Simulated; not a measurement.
Al₂ZnSe₄:
```xyz
7
Lattice="-2.7582 2.7582 5.4135 2.7582 -2.7582 5.4135 2.7582 2.7582 -5.4135" Properties=species:S:1:pos:R:3 pbc="T T T"
Al     2.7582     0.0000     2.7068
Al     0.0000     0.0000     5.4135
Zn     0.0000     0.0000     0.0000
Se     1.4269    -1.2891     6.8597
Se     1.4691     1.3313    -1.4462
Se     1.3313     4.0473     1.4462
Se     1.2891     1.4269     3.9673
```

Relaxed with PBEsol. Special points in fractions of this cell's reciprocal vectors: Γ (0.000, 0.000, 0.000); X (0.000, 0.000, 0.500); P (0.250, 0.250, 0.250); N (0.000, 0.500, 0.000); M (0.500, 0.500, -0.500); S (0.315, 0.685, -0.315); S0 (-0.315, 0.315, 0.315); R (-0.130, 0.130, 0.500); G (0.500, 0.500, -0.130).

Q: List the band energies nearest the valence-band maximum at these points for the unnamed program at the PBEsol with spin–orbit coupling level (PAW).

A: In eV from the valence-band maximum; about four levels below and three above (degenerate sets whole), none deeper than 8.9 eV; points with the same levels are listed once.

```
k                    below                above
-  -----------------------  -------------------
Γ    -0.04 -0.04 0.00 0.00  2.08 2.08 2.52 2.52
X  -0.47 -0.47 -0.27 -0.27  2.55 2.55 3.27 3.27
P  -0.58 -0.57 -0.42 -0.42       3.27 3.28 3.53
N  -1.10 -1.10 -0.48 -0.48  4.04 4.04 4.24 4.24
M  -0.87 -0.87 -0.80 -0.80  2.47 2.47 2.48 2.48
S  -0.77 -0.73 -0.48 -0.44       3.26 3.26 3.75
R  -0.67 -0.60 -0.51 -0.47  2.86 2.89 3.55 3.55
```

Space group I-4. The workflow started from a Materials Project entry (that database holds measured and hypothetical structures alike); the Crystallography Open Database files this formula in space group No. 82, but the cells were not matched. Whether it is the stable phase at ambient conditions was not checked. Symmetry was held in the PBEsol relaxation; whether a distortion lowers the energy is not shown.

Potentials: the later of the program's two PAW sets.
